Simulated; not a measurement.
Consider the following.

SnS:
```
SnS
1.0
    8.43506     0.00000     0.00000
    0.00000     3.90711     0.00000
    0.00000     0.00000     6.25970
Sn S
4 4
Cartesian
  4.09863   0.97678   4.60858
  8.31616   0.97678   4.78096
  4.33643   2.93033   1.65111
  0.11890   2.93033   1.47874
  5.69079   0.97678   0.52600
  1.47326   0.97678   2.60385
  2.74427   2.93033   5.73370
  6.96180   2.93033   3.65585
```

This is the r²SCAN-relaxed structure. x, y and z are the axes in which the lattice vectors are written.

### Question
All from r²SCAN (plane waves, PAW), unless another level is named. Give the Hill bulk and shear moduli.

### Answer
24.6 and 14.5 GPa.

### Question
Give the elastic constants (relaxed ions, GPa).

### Answer
C11 = 35.6, C22 = 67.4, C33 = 40.6, C12 = 20.4, C13 = 7.4, C23 = 20.5, C44 = 28.0, C55 = 5.5, C66 = 18.6.

Space group Pnma. The cell was relaxed with r²SCAN under the symmetry of its start. The volume moved by 53 % from the start of the relaxation. Spin–orbit coupling is left out wherever it is not named.

Potentials: the later of the program's two PAW sets.
